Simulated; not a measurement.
**How far is this LiTlF3 from the hull?**

Theory: DFT PBE, scalar-relativistic, plane waves, PAW. Settings: cutoff 420 eV, Γ-centred meshes spaced at most about 0.3 Å⁻¹, and about 0.25 Å⁻¹ or finer for metals (2π included), Gaussian smearing. No spin polarisation.

Formation energies are uncorrected and refer to the elements' standard structures at the same level (F₂ as a molecule).

Temperature and zero-point effects are left out. Weakly bound directions are ill-defined at this level, which has no dispersion term (TlF Pbcm, TlF3 Pnma). These runs have no spin–orbit coupling, which can matter for Tl. In LiTlF3 Pm-3m an odd number of electrons in the primitive cell allows no gap without spin; a larger cell or a magnetic state could open one. A magnetic state wasn't ruled out in cells without spin, among them LiTlF3 Pm-3m.

The competitors are the elements and 8 reference phases of this chemical system (from databases or known types, among them LiF, Tl3F, TlF, TlF3), relaxed at the same level; some compounds that the Crystallography Open Database lists aren't among them, so the margin is a lower bound.

The candidate was reached from: perovskite family, tilts a0a0a0.

Space group Pm-3m (No. 221). a = 3.889 Å, b = 3.889 Å, c = 3.889 Å, α = 90.00°, β = 90.00°, γ = 90.00°
```
atom  site  symmetry       x       y       z
  Li    1a      m-3m  0.0000  0.0000  0.0000
  Tl    1b      m-3m  0.5000  0.5000  0.5000
   F    3d    4/mm.m  0.5000  0.0000  0.0000
```

The lowest competing mixture at this composition:

| phase | space group | source | share of atoms | ΔE_f (eV/atom) |
| --- | --- | --- | --- | --- |
| LiF | P6_3mc (No. 186) | Materials Project | 0.4000 | -2.953 |
| TlF | Pbcm (No. 57) | Materials Project | 0.2000 | -1.731 |
| TlF3 | Pnma (No. 62) | Materials Project | 0.4000 | -1.739 |

Task: What are the hull's energy here, the candidate's formation energy and its margin?

Result: The hull lies at -2.223 eV/atom, the weighted sum of the last column. The candidate has -2.080 eV/atom, which is at least 143 meV/atom above it (142 meV/atom from unrounded values). The candidate matches no cell in the subsets of the Crystallography Open Database and the Materials Project at hand. Checks: imaginary modes at Γ (to 73i cm⁻¹). So it is a saddle point, neither stable nor metastable. It has the cubic perovskite type.
